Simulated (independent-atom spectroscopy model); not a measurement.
Peak areas are calculated for a homogeneous solid (computed cross sections, dipole angular factors, TPP-2M paths, tabulated binding energies of the elements, no chemical shifts). The TPP-2M gap parameter is set to 0, which shortens the paths if the solid is an insulator. Listed are full shells bound by more than 14 eV, with kinetic energy above 150 eV and area above 1 % of the strongest (a doublet is listed only if both partners pass the cuts on binding and kinetic energy, and then whole if its stronger partner passes 1 %); Auger lines and the 2s levels of N, O and F are left out, and shallow levels are bands in real solids. Conditions: photon energy 1486.7 eV, 54.7° between source and analyser; density 5.036 g/cm³.

Question: Which composition gives this spectrum?

```tsv
binding energy (eV)	relative intensity
52.7	25.0
91.3	11.0
99.2	15.8
99.8	8.1
149.7	27.4
706.8	100.0
719.9	51.2
844.6	38.0
```

In this model the signal per atom, relative to the largest, is 1.00 for the peak at 706.8, 0.137 for the peak at 149.7.

A. Fe₁₁Si₅
B. FeSi₂
C. FeSi
D. Fe₅Si₃

Answer: B. Assignments: 52.7 Fe 3p, 91.3 Fe 3s, 99.2 Si 2p3/2, 99.8 Si 2p1/2, 149.7 Si 2s, 706.8 Fe 2p3/2, 719.9 Fe 2p1/2, 844.6 Fe 2s. Intensity over signal per atom gives Fe 100.0/1.00 ≈ 100, Si 27.4/0.137 ≈ 200, in the ratio 1 : 2.
